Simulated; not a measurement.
## SnF₂ and its competing phases

These are results of an electronic-structure code, DFT PBE, scalar-relativistic, plane waves, PAW, not measurements. Settings: cutoff 420 eV, Γ-centred meshes spaced at most about 0.3 Å⁻¹ (2π included), Gaussian smearing. No spin polarisation.

Energies over the elements count from the elements' standard structures at the same level (F₂ as a molecule), with no fitted energy shifts. The references include grey tin.

These are static total energies at zero pressure.

The competitors are the elements and 4 reference phases of this chemical system (from databases or known types: Sn3F8, SnF2, SnF3, SnF4), relaxed at the same level; other known phases may be missing.

The candidate was reached from: random cell.

```cif
data_structure
_symmetry_space_group_name_H-M 'P4/mmm'
_symmetry_Int_Tables_number 123
_cell_length_a 4.3743
_cell_length_b 4.3743
_cell_length_c 2.9652
_cell_angle_alpha 90.000
_cell_angle_beta 90.000
_cell_angle_gamma 90.000
_cell_volume 56.74
loop_
_atom_site_label
_atom_site_type_symbol
_atom_site_symmetry_multiplicity
_atom_site_Wyckoff_symbol
_atom_site_fract_x
_atom_site_fract_y
_atom_site_fract_z
_atom_site_occupancy
Sn1 Sn 1 a 0.00000 0.00000 0.00000 1
F1 F 2 f 0.50000 0.00000 0.00000 1
```

Question: Is it stable, and against what?

Answer: Not the lowest form: another structure of the same formula lies lower. Its formation energy is -2.088 eV/atom. The lowest competing phase at this composition is this:

| phase | space group | source | share of atoms | ΔE_f (eV/atom) |
| --- | --- | --- | --- | --- |
| SnF2 | P2_12_12_1 (No. 19) | COD | 1.0000 | -2.266 |

The candidate lies 178 meV/atom above this phase (177 meV/atom from unrounded values). The candidate matches no cell in the subsets of the Crystallography Open Database and the Materials Project at hand. It is metastable at best. Whether it is a true minimum wasn't tested by phonons.
